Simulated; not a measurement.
**Energy ranking of ZnCd2S structures**

Theory: DFT PBE, scalar-relativistic, plane waves, PAW. Settings: cutoff 420 eV, Γ-centred meshes spaced at most about 0.3 Å⁻¹, and about 0.25 Å⁻¹ or finer for metals (2π included), Gaussian smearing. No spin polarisation.

The zero of energy is the elements' standard structures at the same level; no fitted shifts are applied.

These are static total energies at zero pressure. Larger cells and other orderings weren't all tried, so the list isn't exhaustive. The reference form of S is held partly by dispersion forces, which this level lacks.

Invented guesses were relaxed alike, and ends that match in structure were merged. ΔE counts from the first row. Coordination counts Cd or Zn atoms around S (for each partner element, those within 1.25 times its shortest distance or 1.15 times the sum of covalent radii, where it is the nearest in units of that sum or under 1.3; a plus sign parts groups by distance over the sum of covalent radii; the shortest distance is added where it exceeds 1.18 times the sum of covalent radii). The ends were matched against large subsets of the Crystallography Open Database and the Materials Project, so a missing match doesn't prove that a structure is unreported.

```json
{"#": "1", "reached from": "Nb2BS type (P6_3/mmc)", "type and space group": "P6_3/mmc (No. 194)", "atoms": "8", "Å³/atom": "21.9", "coordination": "S 6", "ΔE (meV/atom)": "0", "gap on mesh (eV)": "0.00", "in databases": "no match"}
{"#": "2", "reached from": "Ce2TeSe type (P4/mmm)", "type and space group": "P4/mmm (No. 123)", "atoms": "4", "Å³/atom": "22.5", "coordination": "S 4+2", "ΔE (meV/atom)": "64", "gap on mesh (eV)": "0.00", "in databases": "no match"}
{"#": "3", "reached from": "CePd2Pt type (P4/mmm)", "type and space group": "P4/mmm (No. 123)", "atoms": "4", "Å³/atom": "20.4", "coordination": "S 8 from 3.0 Å", "ΔE (meV/atom)": "190", "gap on mesh (eV)": "0.00", "in databases": "no match"}
{"#": "4", "reached from": "random cell", "type and space group": "P6/mmm (No. 191)", "atoms": "4", "Å³/atom": "21.1", "coordination": "S 2", "ΔE (meV/atom)": "329", "gap on mesh (eV)": "0.00", "in databases": "no match"}
```

The lowest: Space group P6_3/mmc (No. 194), hexagonal, a = 3.743 Å, c = 14.436 Å. Around Zn lie 6 Cd at 2.90 Å; around Cd lie 3 S at 2.74 Å and 3 Zn at 2.90 Å; S is surrounded by 6 Cd at 2.74 Å. Its energy over the elements is −0.09 eV/atom. A negative formation energy is needed for stability but isn't enough: competing phases decide. An observed structure of this formula, if there is one, may be missing.

```xyz
8
Lattice="3.7430 0.0000 0.0000 -1.8715 3.2415 0.0000 0.0000 0.0000 14.4356" Properties=species:S:1:pos:R:3 pbc="T T T"
Zn    0.0000    0.0000    0.0000
Zn    0.0000    0.0000    7.2178
Cd    0.0000    2.1610    1.9281
Cd    1.8715    1.0805    9.1459
Cd    1.8715    1.0805   12.5075
Cd    0.0000    2.1610    5.2897
S     0.0000    2.1610   10.8267
S     1.8715    1.0805    3.6089
```

The second: Space group P4/mmm (No. 123), tetragonal, a = 3.823 Å, c = 6.166 Å. Around Zn lie 4 Cd at 2.70 Å and 2 Cd at 3.08 Å; Cd on its first site has 4 Zn at 2.70 Å and 2 S at 3.08 Å; around Cd on its second site lie 4 S at 2.70 Å and 2 Zn at 3.08 Å; around S lie 4 Cd at 2.70 Å and 2 Cd at 3.08 Å. Counting Cd or Zn atoms around S, the first has S 6 and the second has S 4+2. Cells relaxed within their symmetry can be saddle points.

```
Zn Cd S
1.0
     3.82337    0.00000    0.00000
     0.00000    3.82337    0.00000
     0.00000    0.00000    6.16559
Zn Cd S
1 2 1
Direct
  0.50000 0.50000 0.00000
  0.00000 0.00000 0.00000
  0.50000 0.50000 0.50000
  0.00000 0.00000 0.50000
```

Some types were kept out of the candidates beforehand, so the set may lack a known form.
